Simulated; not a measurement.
BaBi2Au2: course of a relaxation

Method: DFT PBEsol, scalar-relativistic, plane waves, PAW. (420 eV cutoff, 10×10×10 k-mesh, Gaussian smearing of 0.10 eV, no spin polarisation)

What was changed in BaAg2As2: Ag → Au, As → Bi on all its sites, cell and atoms relaxed.

Spin–orbit coupling is left out, which can shift energies with elements as heavy as these.

Command:

```bash
dft run input.yaml --threads 1 --pin off --max-ram 2560MiB --backend cpu --events-out ev --progress --plain --runs-dir out
```

Input:

```yaml
crystal:
  lattice:
    - [-2.55706311, 2.55706311, 5.5578174742]
    - [2.55706311, -2.55706311, 5.5578174742]
    - [2.55706311, 2.55706311, -5.5578174742]
  atoms:
    - { symbol: Ba, position: [0.0, 0.0, 0.0] }
    - { symbol: Au, position: [0.75, 0.25, 0.5] }
    - { symbol: Au, position: [0.25, 0.75, 0.5] }
    - { symbol: Bi, position: [0.3632786428, 0.3632786428, 0.0] }
    - { symbol: Bi, position: [0.6367213572, 0.6367213572, 0.0] }
basis:
  ecutwfc: 420
kpoints:
  mp_grid: { grid: [10, 10, 10] }
hamiltonian:
  xc: pbesol
scf:
  occupations: { method: gaussian, width: 0.1 }
output:
  forces: true
  stress: true
  eigenvalues: true
relax:
  adjacent_minimum: "off"
  f_tol: 0.01
  max_steps: 60
  cell: { stress_tol: 0.1 }
```

F is the free energy. Steps run on the plane waves of an earlier cell, but the last one, and at times one on the way, on a freshly chosen basis, so a repeated geometry can differ a little in energy.

Steps:

```tsv
step	F − F(1) (eV)	largest force component (eV/Å)	V (Å³/atom)	P (GPa)
1	0.0000	0.019	29.072	0.10
2	-0.0025	0.078	29.136	-0.07
3	-0.0062	0.039	29.254	-0.23
4	-0.0068	0.011	29.148	-0.01
5	-0.0068	0.003	29.146	0.00
6	-0.0069	0.002	29.146	0.00
```

Relaxed structure:

```xyz
5
Lattice="-2.5896 2.5896 5.4328 2.5896 -2.5896 5.4328 2.5896 2.5896 -5.4328" Properties=species:S:1:pos:R:3 pbc="T T T"
Ba    0.0000    0.0000    0.0000
Au    0.0000    2.5896    2.7164
Au    2.5896    0.0000    2.7164
Bi    0.0000    0.0000    3.9207
Bi    0.0000    0.0000    6.9450
```

Symmetry: I4/mmm, No. 139, tetragonal system. The conventional cell has a = 5.179 Å, b = 5.179 Å, c = 10.866 Å, α = 90.00°, β = 90.00°, γ = 90.00°. Ba (site symmetry 4/mmm) is surrounded by 8 Au at 3.75 Å and 10 Bi at 3.92 to 3.96 Å. Au (site symmetry -4m2) has 4 Bi at 2.86 Å as nearest neighbours. Around Bi (site symmetry 4mm) lie 4 Au at 2.86 Å and 1 Bi at 3.02 Å.

The run converged. It took 110 s on 1 thread of Intel(R) Xeon(R) 6975P-C (Granite Rapids), with other jobs on the host, peak memory 0.86 GiB.